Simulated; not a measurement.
# BaTe₂: vacancy migration on the Ba sublattice

These are results of an electronic-structure code, DFT PBEsol, scalar-relativistic, plane waves, PAW, not measurements. The runs took a 420 eV cutoff, a Γ-centred 4×4×4 mesh and Gaussian smearing (0.1 eV). No spin polarisation.

The perfect supercell:

```
CELL_PARAMETERS angstrom
7.06486 -7.06486 0.00000
-7.06486 -7.06486 0.00000
0.00000 7.06486 -8.94594
ATOMIC_POSITIONS crystal
Ba 0.12500 0.12500 0.25000
Ba 0.37500 0.87500 0.75000
Ba 0.62500 0.62500 0.25000
Ba 0.87500 0.37500 0.75000
Ba 0.37500 0.37500 0.75000
Ba 0.62500 0.12500 0.25000
Ba 0.87500 0.87500 0.75000
Ba 0.12500 0.62500 0.25000
Te 0.25000 0.39022 0.00000
Te 0.50000 0.14022 0.50000
Te 0.75000 0.89022 0.00000
Te 0.00000 0.64022 0.50000
Te 0.89022 0.25000 0.00000
Te 0.14022 0.00000 0.50000
Te 0.39022 0.75000 0.00000
Te 0.64022 0.50000 0.50000
Te 0.00000 0.35978 0.50000
Te 0.25000 0.10978 0.00000
Te 0.50000 0.85978 0.50000
Te 0.75000 0.60978 0.00000
Te 0.35978 0.50000 0.50000
Te 0.60978 0.25000 0.00000
Te 0.85978 0.00000 0.50000
Te 0.10978 0.75000 0.00000
```

Atom 1 (Ba) is removed, leaving a vacancy without charge, and atom 7 jumps 4.47 Å into it. The vacancy and the half-way point are each relaxed at fixed cell, keeping their symmetry. The supercell is small, and one in 8 of its Ba atoms is missing. The vacancy cell reads metallic on the mesh, and any unpaired electron is treated without spin.

Question: How high does the half-way point lie?

Answer: 1.15 eV above the relaxed vacancy, with the jumping atom 0.00 Å off the straight line, where the cell's symmetry pins it, so a bent path, which could be lower, wasn't tried. This is the barrier if that point is a first-order saddle, which wasn't checked.

Cost: 2 runs of about 27 core-minutes in all, on Intel Xeon Platinum 8488C (Sapphire Rapids) (shared hosts).